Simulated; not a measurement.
## Sb2Se3: Coordination and ¹²³Sb quadrupole coupling

Cell: a structure deposited in the COD whose atoms were relaxed with PBE, the cell held.

```cif
data_Sb2Se3
_symmetry_space_group_name_H-M 'Pnma'
_symmetry_Int_Tables_number 62
_cell_length_a 11.6800
_cell_length_b 3.9800
_cell_length_c 11.5800
_cell_angle_alpha 90.000
_cell_angle_beta 90.000
_cell_angle_gamma 90.000
loop_
_atom_site_label
_atom_site_type_symbol
_atom_site_symmetry_multiplicity
_atom_site_Wyckoff_symbol
_atom_site_fract_x
_atom_site_fract_y
_atom_site_fract_z
Sb1 Sb 4 c 0.0241 0.2500 0.3281
Sb5 Sb 4 c 0.3504 0.2500 0.5389
Se9 Se 4 c 0.2158 0.2500 0.1957
Se13 Se 4 c 0.8714 0.2500 0.5534
Se17 Se 4 c 0.0563 0.2500 0.8690
```

One atom of each set is listed.

The numbers come from a DFT calculation (PBE, plane waves and PAW, scalar-relativistic, 420 eV cutoff, Γ-centred 3×7×3 k-points, Fermi–Dirac smearing 0.02 eV).

Q(¹²³Sb) = -692.0 mb.

(1) Rank these Sb sites by |C_Q|, smallest first.
A. Sb1: 3 Se at 2.71 Å; also 3 Se at 3.16–3.17 Å
B. Sb5: 3 Se at 2.63–2.80 Å; also 4 Se at 3.00–3.44 Å

Results:

(1) A (168 MHz, η = 0.49), B (230 MHz, η = 0.00).

At Sb1 V_zz stands upright on the plane through its three neighbours (within 11°). Like point charges on the first shell alone (each adding as 1/d³) would put Sb1 above Sb5: the covalent part of each bond and the atoms beyond the first shell count as well.

Without spin–orbit coupling (the program notes it for Sb) the gradients can shift by some per cent, and by up to a factor of two, as the program warns. With these PAW files V_zz is typically within 2 to 3 % of all-electron values, but misses above 10 % occur on Sb.

Time and hardware: the run behind this (20 atoms in its input) needed 7.1 min of wall time on 2 threads of Intel Xeon at 2.5 GHz (Skylake/Cascade Lake), with a peak memory of 2.2 GiB. Launch command: `dft run input.yaml --threads 2 --pin off --max-ram 5120MiB --backend cpu --events-out ev --progress --plain --runs-dir out`. The host was shared with other jobs. The program was a development build.
